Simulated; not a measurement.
WS2:
```
CELL_PARAMETERS angstrom
      1.60708     0.92785     6.84676
     -1.60708     0.92785     6.84676
      0.00000    -1.85569     6.84676
ATOMIC_POSITIONS crystal
  W  0.00000 0.00000 0.00000
  S  0.25670 0.25670 0.25670
  S  0.74330 0.74330 0.74330
```

Relaxed with PBE. Special points in fractions of this cell's reciprocal vectors: Γ (0.000, 0.000, 0.000); T (0.500, 0.500, 0.500); H2 (0.821, 0.179, 0.500); H0 (0.500, -0.179, 0.179); L (0.500, 0.000, 0.000); S0 (0.339, -0.339, 0.000); S2 (0.661, 0.000, 0.339); F (0.500, 0.000, 0.500).

### Question
List the band energies nearest the Fermi level at these points for PBE in a plane-wave PAW code.

### Answer
In eV from the Fermi level; about four levels below and three above (degenerate sets whole), none deeper than 8.9 eV; points with the same levels are listed once.

| k | below | above |
|---|---|---|
| Γ | -0.85 -0.85 -0.60 -0.60 | 3.34 3.34 4.96 |
| T | -0.85 -0.85 -0.62 -0.62 -0.50 | 3.36 3.36 5.42 |
| H2 | -5.81 -4.39 -4.14 -3.90 | 0.46 0.59 0.97 |
| L | -4.35 -3.22 -2.15 -1.98 | 1.53 2.26 3.66 |
| S0 | -5.93 -5.92 -4.29 -4.21 -3.93 | 0.48 0.74 0.81 |
| F | -4.34 -3.24 -2.24 -2.03 | 1.53 2.17 3.81 |

Space group R-3m. The cell is a constructed one: a structure type filled with these elements; neither database checked (COD, Materials Project) lists it. It is not the phase usual at ambient conditions (space group No. 194). The PBE relaxation kept the symmetry of its start; its stability against distortions is not shown here. No spin polarisation was allowed. A crystal of weakly bound layers computed without a dispersion correction: the cell and the soft elastic constants depend strongly on that. Spin–orbit coupling is left out wherever it is not named.

Potentials: the later of the program's two PAW sets.
